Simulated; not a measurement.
With r²SCAN (plane waves, PAW), YNi2P2 in the tetragonal phase (I4/mmm; Y on 2a, Ni on 4d, P on 4e) relaxes to a = 3.861 Å, c = 9.336 Å. Against the elements it lies at -1.10 eV/atom, with no fitted shifts.

Electronic character: metallic (no gap).

The first step of the workflow began from a Materials Project structure, measured or hypothetical; the Crystallography Open Database files this formula in space group No. 139, but the cells were not matched. Whether it is the stable phase at ambient conditions was not checked. The cell was relaxed with r²SCAN under the symmetry of its start; whether a distortion lowers the energy is not shown. No spin polarisation was allowed. The references are the lowest solids computed at this level, not always the standard phases. Scalar-relativistic: spin–orbit coupling is off unless named, which matters more the heavier the elements.

Potentials: the later of the program's two PAW sets.
